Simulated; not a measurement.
A starting guess for NiGe2:

```
CELL_PARAMETERS angstrom
      0.00000     4.08088     4.22078
      2.36942     0.00000     4.22078
      2.36942     4.08088     0.00000
ATOMIC_POSITIONS crystal
  Ge 0.66350 0.33650 0.66350
  Ge 0.33650 0.66350 0.33650
  Ge 0.58650 0.91350 0.58650
  Ge 0.91350 0.58650 0.91350
  Ni 0.00000 0.00000 0.00000
  Ni 0.25000 0.25000 0.25000
```
Starting moments (μB, in the order of the atoms Ge Ge Ge Ge Ni Ni): 0.0 0.0 0.0 0.0 2.0 2.0.

**Question.** What pressure and largest force component does the unnamed program at the PBE level (PAW) find here?

**Answer.** 15.9 GPa and 0.54 eV/Å.

**Question.** Cell and atoms are relaxed under the start's symmetry. What changes?

**Answer.** The volume grows by 12.1 % and the energy changes by -140 meV/atom; space group Fddd. Structure at the end of this first relaxation, on a coarse k-mesh:
```
CELL_PARAMETERS angstrom
      0.00000     3.93922     4.90285
      2.36896     0.00000     4.90285
      2.36896     3.93922     0.00000
ATOMIC_POSITIONS crystal
  Ge 0.67163 0.32837 0.67163
  Ge 0.32837 0.67163 0.32837
  Ge 0.57837 0.92163 0.57837
  Ge 0.92163 0.57837 0.92163
  Ni 0.00000 0.00000 0.00000
  Ni 0.25000 0.25000 0.25000
```

A made-up cell: these elements were put on the sites of a structure type; neither database checked (COD, Materials Project) lists it. Whether it is the stable phase at ambient conditions was not checked. The PBE relaxation kept the symmetry of its start; its stability against distortions is not shown here. The workflow began spin-polarised and lost its moments.

Potentials: the later of the program's two PAW sets.
